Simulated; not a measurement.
Yb (fcc (Cu type)), relaxed with PBE (plane waves, PAW): a = b = c = 5.222 Å, α = β = γ = 90.00°.

Question: The same phase is relaxed and computed with r²SCAN+D4 in the same code. What is the cell now?

Answer: a = 5.1771 Å, b = 5.1771 Å, c = 5.1771 Å, α = 90.00°, β = 90.00°, γ = 90.00°.

Caveat: both cells are much smaller than the measured one (a = 5.49 Å). The 4f shell of Yb metal is nominally full (4f¹⁴), so no moment is expected. Began spin-polarised and lost the moments: Yb, fcc (Cu type) with PBE; Yb, fcc (Cu type) with r²SCAN+D4. All cells were relaxed under the symmetry of their starts (and spin orders); stability against distortions was not tested throughout. No Hubbard U is applied. Spin–orbit coupling is left out wherever it is not named.

Potentials: the later of the program's two PAW sets.

The program is a plane-wave DFT code.
